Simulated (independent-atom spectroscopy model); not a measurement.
X-ray reflectivity of Cu / CeO₂ / GaN

Model calculation of the specular X-ray reflectivity by Parratt recursion with Névot-Croce roughness and Henke factors; no beam divergence or background; θ is the grazing angle of incidence, not 2θ. Photon energy 8047.8 eV; layers from the top.

| layer | density (g/cm³) | thickness (nm) | roughness of its top (nm) |
| --- | --- | --- | --- |
| Cu | 8.34 | 2.29 | 0.61 |
| CeO₂ | 6.97 | 7.65 | 0.39 |
| GaN | 6.15 | substrate | 0.38 |

(θ (°), log₁₀ R): (0.100, -0.01), (0.150, -0.02), (0.200, -0.04), (0.250, -0.06), (0.300, -0.10), (0.350, -0.43), (0.400, -0.71), (0.450, -0.99), (0.500, -1.29), (0.550, -1.59), (0.600, -1.83), (0.650, -1.98), (0.700, -2.08), (0.750, -2.16), (0.800, -2.27), (0.850, -2.42), (0.900, -2.60), (0.950, -2.80), (1.000, -2.99), (1.050, -3.13), (1.100, -3.22), (1.150, -3.28), (1.200, -3.35), (1.250, -3.47), (1.300, -3.63), (1.350, -3.85), (1.400, -4.11), (1.450, -4.36), (1.500, -4.53), (1.550, -4.58), (1.600, -4.59), (1.650, -4.66), (1.700, -4.80), (1.750, -5.04), (1.800, -5.42), (1.850, -5.90), (1.900, -5.94), (1.950, -5.64), (2.000, -5.46), (2.050, -5.41), (2.100, -5.47), (2.150, -5.63), (2.200, -5.86), (2.250, -6.09), (2.300, -6.13), (2.350, -5.99), (2.400, -5.86), (2.450, -5.80), (2.500, -5.81), (2.550, -5.89), (2.600, -6.05), (2.650, -6.27), (2.700, -6.53), (2.750, -6.75), (2.800, -6.78), (2.850, -6.69), (2.900, -6.62), (2.950, -6.61), (3.000, -6.67), (3.050, -6.79)

The reflectivity stays below one half from 0.35° on. Away from its ends the grid shows 3 minima deeper than 0.02 in log₁₀ R, and log₁₀ R is -6.8 at 3.05°.
